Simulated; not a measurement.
MgCN$_{2}$:
```yaml
crystal:
  lattice:
    - [1.65257, 0.95411, 4.73362]
    - [-1.65257, 0.95411, 4.73362]
    - [0.00000, -1.90822, 4.73362]
  atoms:
    - { symbol: Mg, position: [0.00000, 0.00000, 0.00000] }
    - { symbol: C, position: [0.50000, 0.50000, 0.50000] }
    - { symbol: N, position: [0.41326, 0.41326, 0.41326] }
    - { symbol: N, position: [0.58674, 0.58674, 0.58674] }
```

Relaxed with PBE.

Which orbitals make up the states near the band edges in plane-wave PAW PBE?

Top 1 eV of the valence band: N 2p 98 %. Bottom 1 eV of the conduction band: C 2p 42 %, N 2p 28 %, Mg 3s 16 %, outside the projected shells 9 %. Projections are on Löwdin-orthogonalised atomic valence shells; empty p or d shells of many metals are not among them.

Tabulate the density of states.

States/eV per cell of 4 atoms, in 0.25 eV bins, energy from the valence-band maximum.

| E (eV) | total | N 2p | C 2p | N 2s |
|---|---|---|---|---|
| -7.85 | 0.22 | 0.12 | 0.00 | 0.03 |
| -7.60 | 0.44 | 0.24 | 0.00 | 0.06 |
| -7.35 | 0.65 | 0.37 | 0.01 | 0.10 |
| -7.10 | 0.91 | 0.53 | 0.03 | 0.14 |
| -6.85 | 1.28 | 0.76 | 0.07 | 0.20 |
| -6.60 | 1.63 | 0.99 | 0.12 | 0.28 |
| -6.35 | 1.65 | 1.01 | 0.18 | 0.29 |
| -6.10 | 1.71 | 1.03 | 0.33 | 0.23 |
| -5.85 | 1.68 | 0.95 | 0.43 | 0.20 |
| -5.60 | 2.38 | 1.31 | 0.68 | 0.30 |
| -5.35 | 1.37 | 0.72 | 0.43 | 0.18 |
| -5.10 | 2.35 | 1.30 | 0.56 | 0.39 |
| -4.85 | 2.70 | 1.57 | 0.67 | 0.37 |
| -4.60 | 3.08 | 1.82 | 0.82 | 0.35 |
| -4.35 | 4.04 | 2.38 | 1.22 | 0.36 |
| -4.10 | 3.63 | 2.10 | 1.22 | 0.25 |
| -3.85 | 2.17 | 1.26 | 0.73 | 0.15 |
| -3.60 | 0.09 | 0.05 | 0.04 | 0.00 |
| -3.35 | 0.00 | 0.00 | 0.00 | 0.00 |
| -3.10 | 0.00 | 0.00 | 0.00 | 0.00 |
| -2.85 | 0.00 | 0.00 | 0.00 | 0.00 |
| -2.60 | 0.40 | 0.34 | 0.00 | 0.02 |
| -2.35 | 0.98 | 0.85 | 0.01 | 0.04 |
| -2.10 | 1.98 | 1.78 | 0.02 | 0.06 |
| -1.85 | 1.77 | 1.63 | 0.01 | 0.04 |
| -1.60 | 1.13 | 1.06 | 0.01 | 0.02 |
| -1.35 | 1.36 | 1.29 | 0.01 | 0.02 |
| -1.10 | 1.86 | 1.79 | 0.01 | 0.01 |
| -0.85 | 2.10 | 2.04 | 0.01 | 0.01 |
| -0.60 | 2.21 | 2.16 | 0.01 | 0.01 |
| -0.35 | 1.64 | 1.61 | 0.00 | 0.00 |
| -0.10 | 0.56 | 0.56 | 0.00 | 0.00 |
| 0.15 | 0.00 | 0.00 | 0.00 | 0.00 |
| 0.40 | 0.00 | 0.00 | 0.00 | 0.00 |
| 0.65 | 0.00 | 0.00 | 0.00 | 0.00 |
| 0.90 | 0.00 | 0.00 | 0.00 | 0.00 |
| 1.15 | 0.00 | 0.00 | 0.00 | 0.00 |
| 1.40 | 0.00 | 0.00 | 0.00 | 0.00 |
| 1.65 | 0.00 | 0.00 | 0.00 | 0.00 |
| 1.90 | 0.00 | 0.00 | 0.00 | 0.00 |
| 2.15 | 0.00 | 0.00 | 0.00 | 0.00 |
| 2.40 | 0.00 | 0.00 | 0.00 | 0.00 |
| 2.65 | 0.00 | 0.00 | 0.00 | 0.00 |
| 2.90 | 0.00 | 0.00 | 0.00 | 0.00 |
| 3.15 | 0.00 | 0.00 | 0.00 | 0.00 |
| 3.40 | 0.00 | 0.00 | 0.00 | 0.00 |
| 3.65 | 0.00 | 0.00 | 0.00 | 0.00 |
| 3.90 | 0.31 | 0.08 | 0.14 | 0.01 |
| 4.15 | 0.72 | 0.20 | 0.32 | 0.02 |
| 4.40 | 1.26 | 0.35 | 0.53 | 0.05 |
| 4.65 | 1.37 | 0.38 | 0.55 | 0.06 |
| 4.90 | 1.48 | 0.43 | 0.57 | 0.06 |
| 5.15 | 1.47 | 0.43 | 0.55 | 0.08 |
| 5.40 | 1.49 | 0.41 | 0.54 | 0.09 |
| 5.65 | 1.26 | 0.45 | 0.55 | 0.02 |
| 5.90 | 1.61 | 0.58 | 0.71 | 0.02 |
| 6.15 | 2.14 | 0.75 | 0.89 | 0.05 |
| 6.40 | 2.03 | 0.72 | 0.86 | 0.04 |
| 6.65 | 1.71 | 0.58 | 0.68 | 0.04 |
| 6.90 | 1.69 | 0.56 | 0.64 | 0.04 |
| 7.15 | 1.22 | 0.19 | 0.18 | 0.06 |
| 7.40 | 1.11 | 0.06 | 0.02 | 0.05 |
| 7.65 | 0.70 | 0.04 | 0.02 | 0.03 |
| 7.90 | 0.58 | 0.04 | 0.02 | 0.03 |
| 8.15 | 0.68 | 0.05 | 0.02 | 0.05 |
| 8.40 | 0.68 | 0.05 | 0.02 | 0.06 |
| 8.65 | 0.66 | 0.05 | 0.02 | 0.05 |

Space group R-3m. The workflow started from a Materials Project entry (that database holds measured and hypothetical structures alike); the Crystallography Open Database copy checked does not list it. Its standing as an ambient phase is unchecked. The cell was relaxed with PBE under the symmetry of its start; whether a distortion lowers the energy is not shown.

Potentials: the later of the program's two PAW sets.
